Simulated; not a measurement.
The cell whose phonons are given is a generated cell of BeCo: the first start was made by placing the elements on the sites of a structure type, and the end was not matched to a known phase here, so it may be hypothetical.

Phonons of a relaxed structure of BeCo by density-functional perturbation theory (low response-accuracy setting, no LO–TO term) at Γ and zone-boundary points with q components 0 or ½ of the primitive reciprocal vectors. These are PBE (plane waves to 420 eV, PAW, scalar-relativistic) values and carry that method's errors. Γ-centred k-mesh 22×22×14, Fermi–Dirac smearing 0.05 eV. The values are rounded to 5 cm⁻¹; in metals and narrow-gap cells they move by 10 % and more with mesh and smearing.

```
CELL_PARAMETERS angstrom
      2.43700     0.00000     0.00000
     -1.21850     2.11050     0.00000
      0.00000     0.00000     3.53442
ATOMIC_POSITIONS crystal
  Co 0.00000 0.00000 0.00000
  Be 0.33333 0.66667 0.50000
```

Space group P-6m2 (No. 187).

| q | wavenumbers (cm⁻¹; i marks imaginary) |
|---|---|
| Γ | 0 (×3), 320 (×2), 550 |
| M (½, 0, 0) | 130, 210, 275, 365, 435, 560 |
| A (0, 0, ½) | 130 (×2), 230, 305 (×2), 590 |
| L (½, 0, ½) | 185, 225, 230, 385, 450, 565 |

No instability shows at these points (nothing beyond 15i cm⁻¹, the threshold used here). Other wavevectors were not sampled, so this does not prove stability.

No spin polarisation in the result. A magnetic state may lie lower.
